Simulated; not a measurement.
Input:

Input:
```yaml
crystal:
  lattice:
    - [6.4055711023, 0.0, 0.0]
    - [-3.2027855511, 5.5473873003, 0.0]
    - [0.0, 0.0, 4.0055445391]
  atoms:
    - { symbol: Zr, position: [0.0, 0.5915320212, 0.5] }
    - { symbol: Zr, position: [0.5915320212, 0.0, 0.5] }
    - { symbol: Zr, position: [0.4084679788, 0.4084679788, 0.5] }
    - { symbol: Cu, position: [0.0, 0.0, 0.5] }
    - { symbol: Cu, position: [0.2385585451, 0.0, 0.0] }
    - { symbol: Cu, position: [0.7614414549, 0.7614414549, 0.0] }
    - { symbol: Cu, position: [0.0, 0.2385585451, 0.0] }
    - { symbol: Ge, position: [0.6666666667, 0.3333333333, 0.0] }
    - { symbol: Ge, position: [0.3333333333, 0.6666666667, 0.0] }
kpoints:
  mp_grid: { grid: [8, 8, 10] }
hamiltonian:
  xc: r2scan
  pseudopotentials: { kind: paw }
scf:
  occupations: { method: gaussian, width: 0.05 }
relax:
  f_tol: 0.01
  max_steps: 60
  cell: { stress_tol: 0.015 }
output: { eigenvalues: true }
```

Output (shortened):

```
Pseudopotential: Zr, paw, valence charge 12
Pseudopotential: Cu, paw, valence charge 19
Pseudopotential: Ge, paw, valence charge 14
Functional definition: r2SCAN
Crystal: 9 atoms, lattice volume = 142.334 Å³
Basis set: ecut = 500 eV, 3633 PW (Γ), exchange–correlation on 192×192×120 points (64 copies of the dense FFT grid, shifted against one another)
Bands: 84, of which v1, the nominal top of the filled ones, is band 70 counted from 1 (69 counted from 0)
Symmetry: 12 space group operations
Space group: P-62m (ITA 189), of the structure as read, at distance tolerance 5.2e-5 Å
k-points: 60 of 640 (time reversal used)
SCF iter   1: F=—  HF=-47720.725439 eV  |F-HF|=—  |Δ(HF+E_count)|=         —  Δρ=3.35e-2  dr2=1.40e0  dr2_τ=2.92e-2  ethr=1.77e-3  ⟨swp⟩=5.1  Hψ=15072  notcnv=0  defer=105
preconditioner: auto → Kerker (q_TF=auto, 2.721 Å⁻¹)
SCF iter   2: F=—  HF=-47720.781700 eV  |F-HF|=—  |Δ(HF+E_count)|=   5.63e-2  Δρ=2.41e-2  dr2=4.15e-1  dr2_τ=1.32e-2  ethr=1.00e-3  ⟨swp⟩=2.0  Hψ=7890  notcnv=0  defer=454
SCF iter   3: F=—  HF=-47720.658792 eV  |F-HF|=—  |Δ(HF+E_count)|=   1.23e-1  Δρ=8.60e-3  dr2=1.52e-1  dr2_τ=5.25e-4  ethr=2.97e-4  ⟨swp⟩=2.0  Hψ=8600  notcnv=0  defer=454
SCF iter   4: F=—  HF=-47720.639197 eV  |F-HF|=—  |Δ(HF+E_count)|=   1.96e-2  Δρ=3.01e-3  dr2=1.14e-2  dr2_τ=3.34e-4  ethr=1.09e-4  ⟨swp⟩=2.0  Hψ=6183  notcnv=0  defer=464
SCF iter   5: F=—  HF=-47720.639810 eV  |F-HF|=—  |Δ(HF+E_count)|=   6.13e-4  Δρ=2.48e-3  dr2=4.90e-3  dr2_τ=1.07e-4  ethr=8.16e-6  ⟨swp⟩=2.0  Hψ=9114  notcnv=0  defer=464
SCF iter   6: F=—  HF=-47720.640491 eV  |F-HF|=—  |Δ(HF+E_count)|=   6.81e-4  Δρ=1.02e-3  dr2=1.39e-3  dr2_τ=1.77e-5  ethr=3.50e-6  ⟨swp⟩=2.0  Hψ=6098  notcnv=0  defer=464
SCF iter   7: F=—  HF=-47720.640873 eV  |F-HF|=—  |Δ(HF+E_count)|=   3.82e-4  Δρ=4.61e-4  dr2=7.11e-4  dr2_τ=2.39e-6  ethr=9.95e-7  ⟨swp⟩=2.0  Hψ=6230  notcnv=0  defer=464
SCF iter   8: F=—  HF=-47720.640848 eV  |F-HF|=—  |Δ(HF+E_count)|=   2.51e-5  Δρ=1.18e-4  dr2=1.84e-5  dr2_τ=6.70e-7  ethr=5.08e-7  ⟨swp⟩=2.0  Hψ=6439  notcnv=0  defer=464
SCF iter  11: F=-47720.640870 eV  HF=-47720.640870 eV  |F-HF|=4.41e-8  |Δ(HF+E_count)|=   8.28e-8  Δρ=7.19e-6  dr2=5.49e-8  dr2_τ=8.39e-10  ethr=7.14e-11  ⟨swp⟩=9.1  Hψ=20989  notcnv=0
SCF 1 converged in 11 iterations: F = -47720.640870 eV  dr2 = 5.49e-8
relax step   1: F+E_penalty+E_count = -47720.64087033 eV  Δ(F+E_penalty+E_count) = +0.000e0 eV  max|allowed force component| = 4.106e-2 eV/Å  Δτ_max = 0.0000 Å  P = -0.021 GPa  Ω = 142.334 Å³  (11 SCF iters, dr2 threshold 1.00e-7 eV, accepted)
Crystal: 9 atoms, lattice volume = 142.401 Å³
iter 1 solved again at ethr=6.04e-7 eV; its pass at ethr=3.10e-3 eV (dr2=8.46e-4 eV) is discarded
SCF iter   1: F=—  HF=-47720.635545 eV  |F-HF|=—  |Δ(HF+E_count)|=         —  Δρ=4.98e-4  dr2=8.34e-4  dr2_τ=1.01e-2  ethr=6.04e-7  ⟨swp⟩=2.1  Hψ=17127  notcnv=0
preconditioner: auto → Kerker (q_TF=auto, 2.721 Å⁻¹)
SCF iter   2: F=—  HF=-47720.641162 eV  |F-HF|=—  |Δ(HF+E_count)|=   5.62e-3  Δρ=3.83e-4  dr2=2.66e-4  dr2_τ=4.58e-6  ethr=5.96e-7  ⟨swp⟩=2.0  Hψ=8283  notcnv=0
SCF iter   3: F=—  HF=-47720.641169 eV  |F-HF|=—  |Δ(HF+E_count)|=   7.16e-6  Δρ=3.93e-4  dr2=2.69e-4  dr2_τ=1.83e-6  ethr=1.90e-7  ⟨swp⟩=2.0  Hψ=6737  notcnv=0
SCF iter   4: F=—  HF=-47720.641134 eV  |F-HF|=—  |Δ(HF+E_count)|=   3.57e-5  Δρ=8.86e-5  dr2=3.06e-5  dr2_τ=6.36e-7  ethr=1.90e-7  ⟨swp⟩=2.0  Hψ=6340  notcnv=0
SCF iter   5: F=—  HF=-47720.641115 eV  |F-HF|=—  |Δ(HF+E_count)|=   1.91e-5  Δρ=8.54e-5  dr2=5.87e-6  dr2_τ=1.22e-7  ethr=2.18e-8  ⟨swp⟩=2.0  Hψ=6777  notcnv=0
SCF iter   6: F=—  HF=-47720.641115 eV  |F-HF|=—  |Δ(HF+E_count)|=   6.51e-7  Δρ=6.09e-5  dr2=3.42e-6  dr2_τ=8.05e-8  ethr=4.20e-9  ⟨swp⟩=2.0  Hψ=9226  notcnv=0
SCF iter   7: F=—  HF=-47720.641115 eV  |F-HF|=—  |Δ(HF+E_count)|=   6.84e-7  Δρ=1.58e-5  dr2=2.90e-7  dr2_τ=3.06e-9  ethr=2.45e-9  ⟨swp⟩=2.0  Hψ=9177  notcnv=0
SCF iter   8: F=-47720.641115 eV  HF=-47720.641115 eV  |F-HF|=3.56e-8  |Δ(HF+E_count)|=   3.96e-8  Δρ=8.30e-6  dr2=6.31e-8  dr2_τ=1.30e-9  ethr=7.53e-11  ⟨swp⟩=4.0  Hψ=15366  notcnv=0
SCF 2 converged in 8 iterations: F = -47720.641115 eV  dr2 = 6.31e-8
relax step   2: F+E_penalty+E_count = -47720.64111453 eV  Δ(F+E_penalty+E_count) = -2.442e-4 eV  max|allowed force component| = 2.093e-2 eV/Å  Δτ_max = 0.0074 Å  P = -0.091 GPa  Ω = 142.401 Å³  energy of the carried Pulay correction = -3.745e-5 eV  (8 SCF …
Crystal: 9 atoms, lattice volume = 142.307 Å³
iter 1 solved again at ethr=2.19e-7 eV; its pass at ethr=3.10e-3 eV (dr2=3.07e-4 eV) is discarded
SCF iter   1: F=—  HF=-47720.640498 eV  |F-HF|=—  |Δ(HF+E_count)|=         —  Δρ=3.69e-4  dr2=3.04e-4  dr2_τ=1.40e-3  ethr=2.19e-7  ⟨swp⟩=2.0  Hψ=15380  notcnv=0
preconditioner: auto → Kerker (q_TF=auto, 2.721 Å⁻¹)
SCF iter   2: F=—  HF=-47720.641307 eV  |F-HF|=—  |Δ(HF+E_count)|=   8.09e-4  Δρ=3.40e-4  dr2=9.78e-5  dr2_τ=2.03e-6  ethr=2.17e-7  ⟨swp⟩=2.0  Hψ=8280  notcnv=0
SCF iter   3: F=—  HF=-47720.641290 eV  |F-HF|=—  |Δ(HF+E_count)|=   1.66e-5  Δρ=1.22e-4  dr2=5.58e-5  dr2_τ=3.37e-7  ethr=6.99e-8  ⟨swp⟩=2.0  Hψ=6717  notcnv=0
SCF iter   4: F=—  HF=-47720.641296 eV  |F-HF|=—  |Δ(HF+E_count)|=   5.88e-6  Δρ=5.50e-5  dr2=1.28e-5  dr2_τ=6.50e-8  ethr=3.98e-8  ⟨swp⟩=1.6  Hψ=5083  notcnv=0
SCF iter   5: F=—  HF=-47720.641286 eV  |F-HF|=—  |Δ(HF+E_count)|=   9.68e-6  Δρ=8.09e-5  dr2=5.85e-6  dr2_τ=3.94e-8  ethr=9.17e-9  ⟨swp⟩=2.0  Hψ=6748  notcnv=0
SCF iter   6: F=—  HF=-47720.641285 eV  |F-HF|=—  |Δ(HF+E_count)|=   9.78e-7  Δρ=2.23e-5  dr2=6.34e-7  dr2_τ=4.34e-8  ethr=4.18e-9  ⟨swp⟩=2.0  Hψ=9101  notcnv=0
SCF iter   7: F=—  HF=-47720.641285 eV  |F-HF|=—  |Δ(HF+E_count)|=   7.32e-8  Δρ=1.06e-5  dr2=1.35e-7  dr2_τ=3.39e-9  ethr=4.53e-10  ⟨swp⟩=2.0  Hψ=6675  notcnv=0
SCF iter   8: F=—  HF=-47720.641285 eV  |F-HF|=—  |Δ(HF+E_count)|=   3.36e-8  Δρ=5.22e-6  dr2=2.82e-8  dr2_τ=1.20e-9  ethr=9.62e-11  ⟨swp⟩=2.0  Hψ=6801  notcnv=0
SCF iter   9: F=-47720.641285 eV  HF=-47720.641285 eV  |F-HF|=6.62e-10  |Δ(HF+E_count)|=   6.45e-9  Δρ=1.79e-6  dr2=4.25e-9  dr2_τ=2.17e-10  ethr=1.96e-11  ⟨swp⟩=4.0  Hψ=14142  notcnv=0
SCF 3 converged in 9 iterations: F = -47720.641285 eV  dr2 = 4.25e-9
relax step   3: F+E_penalty+E_count = -47720.64128542 eV  Δ(F+E_penalty+E_count) = -1.709e-4 eV  max|allowed force component| = 1.262e-3 eV/Å  Δτ_max = 0.0028 Å  P = +0.000 GPa  Ω = 142.307 Å³  energy of the carried Pulay correction = +1.481e-5 eV  (9 SCF …
Crystal: 9 atoms, lattice volume = 142.307 Å³
iter 1 solved again at ethr=4.06e-8 eV; its pass at ethr=3.10e-3 eV (dr2=5.68e-5 eV) is discarded
SCF iter   1: F=—  HF=-47720.641232 eV  |F-HF|=—  |Δ(HF+E_count)|=         —  Δρ=6.52e-5  dr2=1.17e-7  dr2_τ=1.07e-8  ethr=4.06e-8  ⟨swp⟩=3.4  Hψ=29338  notcnv=0
preconditioner: auto → Kerker (q_TF=auto, 2.721 Å⁻¹)
SCF iter   2: F=—  HF=-47720.641264 eV  |F-HF|=—  |Δ(HF+E_count)|=   3.28e-5  Δρ=3.31e-5  dr2=3.11e-8  dr2_τ=3.90e-7  ethr=8.33e-11  ⟨swp⟩=2.4  Hψ=9177  notcnv=0
SCF iter   3: F=—  HF=-47720.641277 eV  |F-HF|=—  |Δ(HF+E_count)|=   1.21e-5  Δρ=7.15e-6  dr2=4.27e-8  dr2_τ=2.44e-9  ethr=2.22e-11  ⟨swp⟩=2.0  Hψ=8893  notcnv=0
SCF iter   4: F=—  HF=-47720.641277 eV  |F-HF|=—  |Δ(HF+E_count)|=   5.05e-8  Δρ=1.15e-6  dr2=7.78e-10  dr2_τ=3.59e-10  ethr=2.22e-11  ⟨swp⟩=2.0  Hψ=6729  notcnv=0
SCF iter   5: F=—  HF=-47720.641277 eV  |F-HF|=—  |Δ(HF+E_count)|=   5.09e-9  Δρ=4.39e-7  dr2=2.01e-10  dr2_τ=9.85e-12  ethr=1.00e-12  ⟨swp⟩=2.0  Hψ=6787  notcnv=0
SCF iter   6: F=—  HF=-47720.641277 eV  |F-HF|=—  |Δ(HF+E_count)|=  2.47e-10  Δρ=3.09e-7  dr2=9.19e-11  dr2_τ=3.15e-12  ethr=1.00e-12  ⟨swp⟩=2.0  Hψ=7873  notcnv=0
SCF iter   7: F=—  HF=-47720.641277 eV  |F-HF|=—  |Δ(HF+E_count)|=  1.46e-11  Δρ=1.84e-7  dr2=3.95e-11  dr2_τ=6.24e-13  ethr=1.00e-12  ⟨swp⟩=1.0  Hψ=5041  notcnv=0
SCF iter   8: F=-47720.641277 eV  HF=-47720.641277 eV  |F-HF|=1.46e-11  |Δ(HF+E_count)|=  1.46e-11  Δρ=6.17e-8  dr2=5.26e-12  dr2_τ=1.87e-13  ethr=1.00e-12  ⟨swp⟩=4.0  Hψ=19031  notcnv=0
SCF 4 converged in 8 iterations: F = -47720.641277 eV  dr2 = 5.26e-12
relax step   4: F+E_penalty+E_count = -47720.64127662 eV  Δ(F+E_penalty+E_count) = +8.796e-6 eV  max|allowed force component| = 1.276e-3 eV/Å  Δτ_max = 0.0000 Å  P = +0.000 GPa  Ω = 142.307 Å³  stress off target by 1.17e-2 GPa  SCF on the basis re-selected at …
basis re-selected at this cell: Δ(F+E_penalty+E_count) = +8.796e-6 eV, ΔP =  0.000 GPa vs the last step
the relaxation is at rest under the 12 symmetry operations that the run kept from its start: a minimum is not shown …
SCF converged after 8 iterations
Free energy (F): -47720.641277 eV
Harris-Foulkes:  -47720.641277 eV  (|F-HF|=1.46e-11)
Internal energy: -47720.636451 eV  (E = F + TS)
E sigma→0 (E₀):  -47720.638864 eV
Entropy (-TS):   -0.004825 eV (-0.536 meV/atom)
Fermi energy:    15.557277 eV
--- Per-component energies (eV) ---
  E_band       = -2043.526854
  E_kinetic    = 2421.395479
  E_local      = -25859.338013  (includes V_loc(G=0)·N_el)
  E_nonlocal   = 2643.798287
  E_hartree    = 11390.663257
  E_xc         = -946.464324
  E_vxc        = -1277.024536  (∫ρ·V_xc dr)
  E_paw        = -19680.793823  (= ΣΔE_a)
  E_vpaw       = -2835.428394  (= ΣTr[D̂ρ^β])
  E_aug_tail   = 0.000629  (compensation charges beyond the density's cutoff)
  E_vtau       = 81.742959  (kinetic-family band-sum trace: ∫τ·v_τ [+ j·A + Jᵃ·Aᵃ] dr)
  E_ewald      = -17686.027756
  E_core_change = -3.870188  (= ΣΔE_core)
  E_smearing   = -0.004825  (= −TS)
  E_closure    =  0.000000  (closes the sum)
  Σ components = -47720.641277   (vs F -47720.641277, Δ=0.00e0)
  [band-id]    e_kinetic+e_local+e_nonlocal+2·e_hartree+e_vxc+e_vpaw+e_augmentation_tail+e_vtau = -2043.527074   (vs E_band -2043.526854, Δ=-2.19e-4)
--- Forces (eV/Å), atoms counted from 1 ---
  atom   1  Zr     0.00026633    -0.00046129     0.00000000
  atom   2  Zr    -0.00053265     0.00000000     0.00000000
  atom   3  Zr     0.00026633     0.00046129     0.00000000
  atom   4  Cu     0.00000000     0.00000000     0.00000000
  atom   5  Cu    -0.00127643     0.00000000     0.00000000
  atom   6  Cu     0.00063821     0.00110542     0.00000000
  atom   7  Cu     0.00063821    -0.00110542     0.00000000
  atom   8  Ge     0.00000000     0.00000000     0.00000000
  atom   9  Ge     0.00000000     0.00000000     0.00000000
  max |Σ_I F_I| component: 6.54e-17 eV/Å
--- Stress (GPa, compression-positive) ---
       -0.005506       0.000000       0.000000
        0.000000      -0.005506       0.000000
        0.000000       0.000000       0.011724
  P = ⅓ Tr σ = 0.0002 GPa (0.002 kbar)
--- Band table (eV; the first three rows and the last of 60) ---
  k-point 0: bands = ["-101.4508", "-101.2763", "-101.2744", "-101.2744", "-57.3030", "-57.3030", "-57.1751", "-57.1171", "-57.1171", "-57.1141", "-57.1067", "-57.0898", "-57.0898", "-57.0374", "-57.0374", "-57.0308", "-35.3021", "-35.2577", "-35.2577", …
  k-point 1: bands = ["-101.4508", "-101.2763", "-101.2744", "-101.2744", "-57.3031", "-57.3031", "-57.1757", "-57.1171", "-57.1171", "-57.1128", "-57.1067", "-57.0898", "-57.0898", "-57.0373", "-57.0373", "-57.0316", "-35.3017", "-35.2574", "-35.2574", …
  k-point 2: bands = ["-101.4508", "-101.2764", "-101.2744", "-101.2744", "-57.3033", "-57.3033", "-57.1771", "-57.1172", "-57.1172", "-57.1093", "-57.1067", "-57.0900", "-57.0900", "-57.0368", "-57.0368", "-57.0337", "-35.3008", "-35.2567", "-35.2567", …
  k-point 59: bands = ["-101.4507", "-101.2764", "-101.2744", "-101.2744", "-57.3039", "-57.3039", "-57.1803", "-57.1173", "-57.1173", "-57.1067", "-57.0999", "-57.0904", "-57.0904", "-57.0401", "-57.0357", "-57.0357", "-35.2794", "-35.2735", "-35.2554", …
--- Relaxed structure (3 steps of the walk, 3 accepted, 1 SCFs on fresh bases) ---
  F+E_penalty+E_count = -47720.64127662 eV   max|allowed force component| = 1.276e-3 eV/Å   (the final SCF, on the basis selected at the relaxed cell)
  cell:  # Å, volume = 142.3074 Å³
    - [6.402394143765436, -2.8853068332876232e-11, 0.0]
    - [-3.2011970718577305, 5.544635973556014, 0.0]
    - [0.0, 0.0, 4.008777558371817]
  atoms:
    - { symbol: Zr, position: [0.0, 0.5922648972522463, 0.5000000000000001] }
    - { symbol: Zr, position: [0.5922648972522464, 0.0, 0.5000000000000001] }
    - { symbol: Zr, position: [0.40773510274775393, 0.40773510274775393, 0.5000000000000001] }
    - { symbol: Cu, position: [0.0, 0.0, 0.5000000000000001] }
    - { symbol: Cu, position: [0.23844507867322748, 0.0, 0.0] }
    - { symbol: Cu, position: [0.7615549213267726, 0.7615549213267727, 0.0] }
    - { symbol: Cu, position: [-1.3877787807814457e-17, 0.23844507867322748, 0.0] }
    - { symbol: Ge, position: [0.6666666666666669, 0.3333333333333333, 0.0] }
    - { symbol: Ge, position: [0.3333333333333333, 0.6666666666666669, 0.0] }
```

Cost: around 18 core-minutes (rough) on shared cores.

The workflow started from a Materials Project entry (that database holds measured and hypothetical structures alike); the Crystallography Open Database copy checked does not list it. Whether it is the stable phase at ambient conditions was not checked. Symmetry was held in the r²SCAN relaxation; its stability against distortions is not shown here. The run is not spin-polarised. Spin–orbit coupling is left out wherever it is not named.

Potentials: the later of the program's two PAW sets.

The program is a plane-wave DFT code.
